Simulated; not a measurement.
The elements of this relaxed trial crystal are hidden behind letters.

```
lattice vectors (Å)
   5.4761    0.0000    0.0000
  -2.7381    4.7425    0.0000
   0.0000    0.0000    3.4337
fractional positions
X 0.3333 0.6667 0.2500
X 0.6667 0.3333 0.7500
Z 0.4153 0.3240 0.2500
Z 0.0913 0.4153 0.7500
Z 0.6760 0.0913 0.2500
Z 0.5847 0.6760 0.7500
Z 0.9087 0.5847 0.2500
Z 0.3240 0.9087 0.7500
```

Theory: DFT PBE, scalar-relativistic, plane waves, PAW, and for the lanthanide a 4f-in-core norm-conserving potential. Plane waves to 690 eV, a 6×6×8 mesh through Γ for the 8-atom cell and 0.02 eV Gaussian smearing; no spin polarisation.

- Space group: P6_3/m (No. 176)
- Conventional cell: a = 5.476 Å, c = 3.434 Å
- Volume per atom: 11.15 Å³
- Density: 6.40 g/cm³
- Energy over the elements: −0.560 eV/atom
- Gap on the 6×6×8 mesh of the 8-atom cell: 3.13 eV

Energies are uncorrected and count from the elements' standard states at the same level.

Question: X is a lanthanide and Z is an s-block element of period 1. Which elements are they?

Answer: X = Tm, Z = H, so the formula is TmH3. Density times volume gives a mean mass of 6.40 × 11.15/1.6605 = 43.0 u per atom, and this set has 43.0 u. Among the elements that the hints allow, noble gases aside, only these give it. Tm is surrounded by 9 H at 2.14–2.19 Å; around H lie 3 Tm at 2.14–2.19 Å, 4 H at 2.34–2.40 Å and 4 H at 2.69 Å.

Kohn–Sham gaps at this level usually fall short of measured ones. A later test with randomly moved atoms came back to the same energy, though modes that don't fit the test's cell weren't probed.

The lanthanide is trivalent by construction, without f bands, f moments or other valences. The reference runs of the other elements, and any phases without the lanthanide, used 420 eV, which shifts energies against them by under 10 meV/atom. The lanthanide's reference is the lowest of its hcp, dhcp and fcc cells.

Timing: of two of the runs behind this (PBE cell relaxation; inputs of 8 atoms), the shorter took 6.1 s of wall time and the longer 6.4 s, on one thread of AMD EPYC 9R45 (Zen 5). Launch command: `dft run input.yaml --threads 1 --pin off --max-ram 2816MiB --backend cpu --events-out ev --progress --plain --runs-dir out`. The hosts were shared with other jobs. The program was a development build.
